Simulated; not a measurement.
Starting cell, SiS2 (space group I-42d):

```yaml
crystal:
  lattice:
    - [-2.75119, 2.75119, 4.30181]
    - [2.75119, -2.75119, 4.30181]
    - [2.75119, 2.75119, -4.30181]
  atoms:
    - { symbol: Si, position: [0.75000, 0.25000, 0.50000] }
    - { symbol: Si, position: [0.00000, 0.00000, 0.00000] }
    - { symbol: S, position: [0.10019, 0.12500, 0.47519] }
    - { symbol: S, position: [0.87500, 0.35019, 0.97519] }
    - { symbol: S, position: [0.64981, 0.62500, 0.52481] }
    - { symbol: S, position: [0.37500, 0.89981, 0.02481] }
```

In this cell atom 3 (S, nearest neighbour Si at 2.141 Å; its periodic images, 5.5 Å or more away, move with it) is moved by s along Cartesian [110], unit vector (0.707, 0.707, 0.000); all other atoms and the cell stay fixed.

These are PBEsol (plane waves to 420 eV, PAW, scalar-relativistic) values and carry that method's errors. k mesh 7×7×7 (Γ-centred), Fermi-Dirac smearing 0.05 eV. F∥ is the force on the atom along that direction. SiS2 was relaxed with its symmetry unable to fall. This is one of several known forms of SiS2; the measured ambient cells at hand have space group No. 72.

| s (Å) | F∥ (eV/Å) |
|---|---|
| -0.640 | 19.237 |
| -0.512 | 12.787 |
| -0.384 | 7.914 |
| -0.256 | 4.349 |
| -0.128 | 1.799 |
| 0.000 | 0.000 |
| 0.128 | -1.266 |
| 0.256 | -2.163 |
| 0.384 | -2.811 |
| 0.512 | -3.292 |
| 0.640 | -3.658 |

Question: What is the force constant k = d²E/ds² of this move at s = 0?

Answer: 11.7 eV/Å². The forces along the line at the two nearest points give (1.799 − (-1.266)) / (2·0.128) = 11.97 eV/Å²; the next pair corrects for the finite step.

(For displaced atoms, the force is minus the slope of the energy, and its curvature is a force constant, which sets phonon frequencies.)
